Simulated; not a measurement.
Level of theory: DFT PBE, scalar-relativistic, plane waves, PAW. All cells share a 420 eV cutoff and Γ-centred k meshes spaced about 0.3 Å⁻¹ or finer (0.25 for metals, 2π included). No spin polarisation in the final relaxations.

These are static total energies at zero pressure. All come from trial cells, and lower structures may exist.

Question: Order these relaxed structures of YbTl₃ by energy, lowest first, with the energy over the lowest of them.
A.

```
CELL_PARAMETERS angstrom
6.34224 0.00000 0.00000
-3.17112 5.49254 0.00000
0.00000 0.00000 3.48576
ATOMIC_POSITIONS crystal
Yb 0.00000 0.00000 0.00000
Tl 0.50000 0.00000 0.50000
Tl 0.00000 0.50000 0.50000
Tl 0.50000 0.50000 0.50000
```

B.

```
CELL_PARAMETERS angstrom
4.84391 0.00000 0.00000
0.00000 4.84391 0.00000
0.00000 0.00000 4.84391
ATOMIC_POSITIONS crystal
Yb 0.00000 0.00000 0.00000
Tl 0.00000 0.50000 0.50000
Tl 0.50000 0.00000 0.50000
Tl 0.50000 0.50000 0.00000
```

C.

```
CELL_PARAMETERS angstrom
6.90542 0.00000 0.00000
-3.45271 5.98027 0.00000
0.00000 0.00000 5.55430
ATOMIC_POSITIONS crystal
Yb 0.66667 0.33333 0.25000
Yb 0.33333 0.66667 0.75000
Tl 0.33080 0.16540 0.75000
Tl 0.83460 0.16540 0.75000
Tl 0.83460 0.66920 0.75000
Tl 0.66920 0.83460 0.25000
Tl 0.16540 0.83460 0.25000
Tl 0.16540 0.33080 0.25000
```

D.

```
CELL_PARAMETERS angstrom
4.01592 0.00000 0.00000
0.00000 4.01592 0.00000
0.00000 0.00000 7.40610
ATOMIC_POSITIONS crystal
Yb 0.00000 0.00000 0.00000
Tl 0.50000 0.50000 0.25084
Tl 0.50000 0.50000 0.74916
Tl 0.00000 0.00000 0.50000
```

Answer: B (0 meV/atom), C (16 meV/atom), D (40 meV/atom), A (118 meV/atom). Forms: B Cu3Au (L1_2) type, Pm-3m; C Ni3Sn (D0_19) type, P6_3/mmc; D Yb and Tl ordered on bcc sites, P4/mmm; A P6/mmm. Counting all near atoms (those within 1.25 times the shortest distance at each site): B has Yb 12, Tl 12; C has Yb 12, Tl 12; D has Yb 14, Tl 14; A has Yb 14, Tl 10.

Spin–orbit coupling, which can matter for Tl, is left out. The 4f shell of Yb is treated without a Hubbard U. With atoms moved at random, Pm-3m came back. Without a clear test, and held by symmetry: P6_3/mmc, P4/mmm and P6/mmm. The Pm-3m cell has the structure into which a cell as deposited in COD relaxes. Some structure types and database cells were kept out of the candidates from the start, so a known form may be missing.

Timing: 10 of the runs behind this (PBE cell relaxation; inputs of 4 to 8 atoms) took 27 s to 3.1 min of wall time each (median 40 s), on one thread of Arm Neoverse V1. Launch command: `dft run input.yaml --threads 1 --pin off --max-ram 2560MiB --backend cpu --events-out ev --progress --plain --runs-dir out`. The hosts were shared, so the times are rough. The program was a development build.
